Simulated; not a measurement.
OsO$_{2}$:
```yaml
crystal:
  lattice:
    - [4.50828, 0.00000, 0.00000]
    - [0.00000, 4.50828, 0.00000]
    - [0.00000, 0.00000, 3.20616]
  atoms:
    - { symbol: Os, position: [0.00000, 0.00000, 0.00000] }
    - { symbol: Os, position: [0.50000, 0.50000, 0.50000] }
    - { symbol: O, position: [0.30814, 0.30814, 0.00000] }
    - { symbol: O, position: [0.19186, 0.80814, 0.50000] }
    - { symbol: O, position: [0.69186, 0.69186, 0.00000] }
    - { symbol: O, position: [0.80814, 0.19186, 0.50000] }
```

This is the PBE-relaxed structure.

Q: All from PBE in a plane-wave PAW code, unless another level is named. Give the electronic character.

A: metallic (no gap).

Q: What about the density of states at the Fermi level?

A: 0.47 states/eV per atom (mean over ±0.08 eV).

Q: Next, the formation energy from the elements (no fitted shifts)?

A: -0.88 eV/atom.

Space group P4_2/mnm (rutile). The workflow started from an entry of the Crystallography Open Database (COD). Whether it is the stable phase at ambient conditions was not checked. Symmetry was held in the PBE relaxation; whether a distortion lowers the energy is not shown. No spin polarisation was allowed. The references are the lowest solids computed at this level, not always the standard phases (solids in place of the gases). Spin–orbit coupling is left out wherever it is not named.

Potentials: the later of the program's two PAW sets.
